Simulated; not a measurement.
Polymorphs of GaP, each relaxed with plane-wave PAW LDA:

A: wurtzite (P6_3mc)
a = b = 3.799 Å, c = 6.266 Å, α = β = 90.00°, γ = 120.00°

```json
[
 {"atom": "Ga", "site": "2b", "symmetry": "3m.", "x": "0.3333", "y": "0.6667", "z": "0.0001"},
 {"atom": "P", "site": "2b", "symmetry": "3m.", "x": "0.3333", "y": "0.6667", "z": "0.3739"}
]
```

B: R-3m
a = 3.795 Å, b = 3.795 Å, c = 18.894 Å, α = 90.00°, β = 90.00°, γ = 120.00°

```tsv
atom	site	symmetry	x	y	z
Ga	6c	3m	0.0000	0.0000	0.4360
P	6c	3m	0.0000	0.0000	0.0581
```

Order them by energy per atom at 0 K (lowest first) at the level LDA.

A (+0 meV/atom), B (+116 meV/atom)

Give each one's gap.

A 1.29 eV; B 0.65 eV.

Not the usual ambient phase: A; B. All cells were relaxed under the symmetry of their starts (and spin orders); stability against distortions was not tested throughout. Spin–orbit coupling is left out wherever it is not named.

Energies hold the estimated change up to a 700 eV cutoff; steps of a few meV lie near the error of the meshes.

Potentials: the later of the program's two PAW sets.
